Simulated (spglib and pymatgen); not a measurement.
A powder of LaAs is cubic.

Simulated powder pattern, Co Kα, λ = 1.79026 Å (kinematic, ideal powder, no thermal factors, no anomalous dispersion; the 18 strongest lines at most, above 1 %, up to 2θ = 90°):

```tsv
2θ (°)	I/Imax (%)
28.97	13
33.58	100
48.22	74
57.24	6.3
60.04	26
70.57	12
78.03	2.7
80.46	35
```

Q: What lattice and cell parameters give these lines?

A: With 1/d² = (h² + k² + l²)/a², the values of sin²θ stand in the ratios 3 : 4 : 8 : 11 : 12 : 16 : 19 : 20. Centring F, a = b = c = 6.1982 Å, α = β = γ = 90.00°. Lines: 28.97° (111), 33.58° (200), 48.22° (220), 57.24° (311), 60.04° (222), 70.57° (400), 78.03° (331), 80.46° (420). The structure behind the pattern has space group Fm-3m (No. 225); the lines alone need not fix it.

Structure: Materials Project mp-708, relaxed with DFT. By spglib and pymatgen, symprec 0.01 Å.
